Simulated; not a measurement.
Bi2Te3 (La2O3 or Ni2Al3 type, space group No. 164), PBE (plane waves, PAW), all energies at zero smearing, with the estimated change up to a 700 eV cutoff added, with one set of potentials and settings (totals compare only within such a set). Cell of 5 atoms (2 Bi, 3 Te): -45739.822 eV.

```json
[
 {"element": "Bi", "reference phase": "R-3m, 2 atoms in the cell", "E (eV/atom)": "-12399.2353"},
 {"element": "Te", "reference phase": "P3_221, 3 atoms in the cell", "E (eV/atom)": "-6980.0553"}
]
```

Formation energy per atom, worked out: (-45739.822 − 2×(-12399.2353) − 3×(-6980.0553))/5 = -0.237 eV/atom (-23 kJ per mol of atoms), at 0 K, without zero-point energy or fitted corrections.

Space group P-3m1 (La2O3 or Ni2Al3 type). The cell is a constructed one: a structure type filled with these elements; neither database checked (COD, Materials Project) lists it. It is not the phase usual at ambient conditions (space group No. 166). The cell was relaxed with PBE under the symmetry of its start; whether a distortion lowers the energy is not shown. The references are the lowest solids computed at this level, not always the standard phases. Scalar-relativistic: spin–orbit coupling is off unless named, which matters more the heavier the elements.

Potentials: the earlier of the program's two PAW sets.
